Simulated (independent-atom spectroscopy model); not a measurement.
## Angle-resolved photoemission from 7 nm La₂O₃ on InP

Model calculation of the angle-resolved photoelectron peak ratio of a uniform film on a substrate, with effective attenuation lengths from TPP-2M inelastic mean free paths (nominal band gaps) corrected for elastic scattering by the single-scattering albedo, Dirac-Hartree-Slater cross sections, magic-angle geometry in the dipole approximation. Angles are from the surface normal. Film La₂O₃ (6.15 g/cm³) on InP (4.81 g/cm³), photon energy 1486.7 eV, peaks La 3d5/2 (film) and In 3d5/2 (substrate).

Attenuation lengths: 1.12 nm for the film peak in the film, 1.64 nm for the substrate peak in the film and 1.98 nm in the substrate.

The ratio is R = R∞·[1 − exp(−d/(L_f cos θ))]/exp(−d/(L_s cos θ)), with L_f and L_s the first two lengths and R∞ = 1.361 the ratio of the bulk signals, which holds the third.

```tsv
emission angle (°)	film/substrate ratio
0	97.8
10	104
20	129
30	190
```
